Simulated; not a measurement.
The relaxed structure here is a generated cell of Ni: the first start was made by a random draw of sites in a space group, and the end was not matched to a known phase here, so it may be hypothetical. Known forms of Ni include space group No. 225.

The end point of a relaxation of Ni. These are r2SCAN (plane waves to 500 eV, PAW, scalar-relativistic) values and carry that method's errors.

```
CELL_PARAMETERS angstrom
      3.86219     0.00000     0.00000
     -1.93110     3.34476     0.00000
      0.00000     0.00000     2.27795
ATOMIC_POSITIONS crystal
  Ni 0.33333 0.66667 0.00000
  Ni 0.66667 0.33333 0.00000
```

Task: Determine the symmetry and give the standard cell with its independent sites.

Result: Space group P6/mmm (No. 191); a = b = 3.862 Å, c = 2.278 Å, α = β = 90.00°, γ = 120.00°

```
atom  site  symmetry       x       y       z
----  ----  --------  ------  ------  ------
Ni      2c      -6m2  0.3333  0.6667  0.0000
```

Task: Give the shortest distances between elements (the closest pairs, up to four, under 3.6 Å).

Result: Ni–Ni 2.23 Å.

* **Volume per atom**: 14.71 Å³
* **Band gap**: zero (metallic)
* **Density of states at the Fermi level**: about 1.7 states/eV/atom (0.05 eV Fermi–Dirac broadening, 14×14×20 k-mesh)
* **Magnetic moment**: net 0.84 μB/atom, ferromagnetic

Spin state reached: ferromagnetic (net 0.84 μB/atom), from parallel starting moments; other spin orders were not run from this start. r2SCAN tends to overstate moments in metals.

The run could not lose the symmetry of its start, so the end can be a saddle point.

All atoms sit on sites fixed by symmetry, so only the cell could relax.
